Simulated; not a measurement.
The relaxed structure here is a generated cell of Sn: the first start was made by placing the elements on the sites of a structure type, and the end was not matched to a known phase here, so it may be hypothetical. Known forms of Sn include space group No. 141, 227.

The end point of a relaxation of Sn. Space group I-43d (No. 220), AFLOW prototype A_cI16_220_c (as in Li). Computed with PBEsol (plane waves to 420 eV, PAW, scalar-relativistic).

```cif
data_Sn8
_chemical_formula_sum 'Sn8'
_space_group_name_H-M_alt 'P 1'
_space_group_IT_number 1
_cell_length_a 6.54198
_cell_length_b 6.54198
_cell_length_c 6.54198
_cell_angle_alpha 109.471
_cell_angle_beta 109.471
_cell_angle_gamma 109.471
loop_
_space_group_symop_operation_xyz
  'x, y, z'
loop_
_atom_site_label
_atom_site_type_symbol
_atom_site_fract_x
_atom_site_fract_y
_atom_site_fract_z
_atom_site_occupancy
Sn1 Sn 0.39402 0.39402 0.39402 1
Sn2 Sn 0.50000 0.00000 0.10598 1
Sn3 Sn 0.00000 0.10598 0.50000 1
Sn4 Sn 0.10598 0.50000 0.00000 1
Sn5 Sn 0.89402 0.89402 0.89402 1
Sn6 Sn 0.50000 0.00000 0.60598 1
Sn7 Sn 0.00000 0.60598 0.50000 1
Sn8 Sn 0.60598 0.50000 0.00000 1
```

- Volume per atom: 26.94 Å³
- Band gap: no gap (metallic)
- Density of states at the Fermi level: about 0.44 states/eV/atom (0.05 eV Fermi–Dirac broadening, 9×9×9 k-mesh)
- Shortest distances: Sn–Sn 3.08 Å
- k-mesh: 9×9×9

Band energies at high-symmetry points (eV from the Fermi level; labels of this space group; no spin-orbit coupling), from −5 eV up to 2.8 eV:

```
point                                                                                             energies
-----  ---------------------------------------------------------------------------------------------------
Γ                                             -4.29 -4.29 -3.92 -3.92 -3.92 -1.17 0.24 0.24 0.24 1.22 1.22
H                  -4.31 -4.31 -1.95 -1.95 -1.95 -1.95 -1.95 -1.95 1.76 1.76 1.76 1.76 1.76 1.76 2.30 2.30
N      -5.00 -5.00 -3.42 -3.42 -1.65 -1.65 -1.23 -1.23 -1.06 -1.06 0.16 0.16 1.19 1.19 2.17 2.17 2.63 2.63
P              -4.98 -4.98 -4.98 -4.98 -2.97 -2.97 -2.69 -2.69 -2.69 -2.69 -1.24 -1.24 1.49 1.49 1.49 1.49
```

No spin polarisation in the result.

The run could not lose the symmetry of its start: the end is stationary, and may be a saddle point rather than a minimum.
